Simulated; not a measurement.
Method: DFT PBE, scalar-relativistic, plane waves, PAW. The final run on the 8-atom cell used 420 eV, a Γ-centred 12×12×4 mesh, 0.02 eV smearing and no spin polarisation.

The zero of energy is the elements' standard structures at the same level (O₂ as a molecule); no fitted shifts are applied.

Question: Find a candidate hexagonal semiconductor made of Li, Nb and O, with a gap near 1.6 eV, a formation energy near −2.39 eV/atom and about 10 Å³ per atom, in a cell of 8 atoms.

Answer: LiNbO₂, space group P6_3/mmc (No. 194). Li has 6 O at 2.13 Å, 6 Li at 2.92 Å and 6 Nb at 3.13 Å; Nb has 6 O at 2.15 Å, 6 Nb at 2.92 Å and 6 Li at 3.13 Å; O has 3 Li at 2.13 Å and 3 Nb at 2.15 Å.

Space group P6_3/mmc (No. 194). a = 2.920 Å, b = 2.920 Å, c = 10.532 Å, α = 90.00°, β = 90.00°, γ = 120.00°
```csv
atom,site,symmetry,x,y,z
Li,2a,-3m.,0.0000,0.0000,0.5000
Nb,2d,-6m2,0.6667,0.3333,0.2500
O,4f,3m.,0.3333,0.6667,0.1238
```

| Quantity | Value |
| --- | --- |
| Volume per atom | 9.72 Å³ |
| Density | 5.63 g/cm³ |
| Formation energy | −2.390 eV/atom |
| Gap on the 12×12×4 mesh of the 8-atom cell | 1.63 eV |

It was reached by relaxing an invented guess, and it needn't be the stable form of this composition. Other answers may fit too; this one was computed.

Kohn–Sham gaps at this level usually fall short of measured ones. A later test with randomly moved atoms came back to the same energy, though modes that don't fit the test's cell weren't probed.

Time and hardware: of two of the runs behind this (PBE cell relaxation; inputs of 8 atoms), the shorter took 2.5 s of wall time and the longer 12 s, on one thread of AMD EPYC 9R45 (Zen 5). Launch command: `dft run input.yaml --threads 1 --pin off --max-ram 2560MiB --backend cpu --events-out ev --progress --plain --runs-dir out`. The hosts were shared, and the program was a development build.
